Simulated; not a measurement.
The relaxed structure here is a generated cell of Fe2Si: the first start was made by a random draw of sites in a space group, and the end was not matched to a known phase here, so it may be hypothetical.

The end point of a relaxation of Fe$_{2}$Si. Space group P4₂/mmc (No. 131). The numbers are results of r2SCAN (plane waves to 500 eV, PAW, scalar-relativistic), not measurements.

```cif
data_Fe4Si2
_chemical_formula_sum 'Fe4 Si2'
_space_group_name_H-M_alt 'P 1'
_space_group_IT_number 1
_cell_length_a 4.28268
_cell_length_b 4.28268
_cell_length_c 4.79603
_cell_angle_alpha 90.000
_cell_angle_beta 90.000
_cell_angle_gamma 90.000
loop_
_space_group_symop_operation_xyz
  'x, y, z'
loop_
_atom_site_label
_atom_site_type_symbol
_atom_site_fract_x
_atom_site_fract_y
_atom_site_fract_z
_atom_site_occupancy
Fe1 Fe 0.00000 0.00000 0.25000 1
Fe2 Fe 0.00000 0.00000 0.75000 1
Fe3 Fe 0.50000 0.50000 0.00000 1
Fe4 Fe 0.50000 0.50000 0.50000 1
Si1 Si 0.00000 0.50000 0.50000 1
Si2 Si 0.50000 0.00000 0.00000 1
```

```yaml
volume_per_atom: 14.66 Å³
band_gap: zero (metallic)
Density of states at the Fermi level: about 0.52 states/eV/atom (0.05 eV Fermi–Dirac broadening, 11×11×10 k-mesh)
magnetic_moment: net 1.63 μB/atom, ferromagnetic
shortest_distances: Fe–Si 2.14 Å; Fe–Fe 2.40 Å
k-mesh: 11×11×10
```

Spin state reached: ferromagnetic (net 1.63 μB/atom), from parallel starting moments; other spin orders were not run from this start. r2SCAN tends to overstate moments in metals.

The run could not lose the symmetry of its start, so the end can be a saddle point.

All atoms sit on sites fixed by symmetry, so only the cell could relax.
